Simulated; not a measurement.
Ru (hcp (Mg type), P6_3/mmc) at seven volumes, DFT-PBEsol with PAW potentials, shape and atoms relaxed at each. One row is withheld.

```tsv
V (Å³/atom)	P (GPa)
12.126	41.04
12.525	24.93
12.925	11.38
13.325	-0.01
13.724	?
14.124	-17.58
14.524	-24.28
```

**Question.** Fit the shown pressures and predict the withheld one.

**Answer.** P = (3/2)B₀(x^(7/2) − x^(5/2))[1 + (3/4)(B′ − 4)(x − 1)] with x = (V₀/V)^(2/3). Least squares on the six rows gives V₀ = 13.325 Å³/atom, B₀ = 347 GPa, B′ = 4.81. At V = 13.724, x = 0.9805 and P = -9.54 GPa. The run itself gave -9.57 GPa.

The PBEsol relaxation kept the symmetry of its start; of distortions, only those at the zone centre were tested. The run is not spin-polarised.

Potentials: the earlier of the program's two PAW sets. The files were generated under PBE; for other functionals the program regenerates the frozen cores, and for LDA and PBEsol the local potential too.
